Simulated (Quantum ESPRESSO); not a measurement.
K$_{2}$NaScF$_{6}$, space group I4/mmm (No. 139):

```
K2NaScF6
1.0
    0.00000     4.34790     4.21876
    4.34790     0.00000     4.21876
    4.34790     4.34790     0.00000
K Na Sc F
2 1 1 6
Direct
  0.25000   0.25000   0.25000
  0.75000   0.75000   0.75000
  0.50000   0.50000   0.50000
  0.00000   0.00000   0.00000
  0.23820   0.23820   0.76180
  0.76180   0.76180   0.23820
  0.76605   0.23395   0.23395
  0.23395   0.76605   0.76605
  0.23395   0.76605   0.23395
  0.76605   0.23395   0.76605
```
The cell was made here from a computed Materials Project entry: strained by -2 % along the cube axis and by +1 % across it, atoms relaxed (PBE without dispersion, pw.x of a modified build of Quantum ESPRESSO, symmetry kept). The parent is K2NaScF6 in Fm-3m; whether this form has been observed was not checked. Stability against distortions was not tested. The run has no spin polarisation.

| site | Wyckoff letter | site symmetry |
|---|---|---|
| K | d | -4m2 |
| Na | b | 4/mmm |
| Sc | a | 4/mmm |
| F1 | e | 4mm |
| F2 | h | m2m |

Cores are frozen. Against all-electron runs on small test molecules, this scheme's |Vzz| missed by −11 % on Sc, −6 to +4 % (−29 % in KF) on F. Na had no test against all-electron runs.

### Question
Where does symmetry force the field gradient to vanish or to be axial, and what does the PAW reconstruction of the field gradient on a scalar-relativistic PBE ground state (Quantum ESPRESSO, JTH datasets) give?

### Answer
| site | by symmetry | Vzz (a.u.) | η_Q |
|---|---|---|---|
| K | axial, η = 0 (an axis of order 3 or more) | under 0.02 | – |
| Na | axial, η = 0 (an axis of order 3 or more) | -0.071 | 0.00 |
| Sc | axial, η = 0 (an axis of order 3 or more) | -0.099 | 0.00 |
| F1 | axial, η = 0 (an axis of order 3 or more) | 0.180 | 0.00 |
| F2 | η is free | 0.212 | 0.17 |
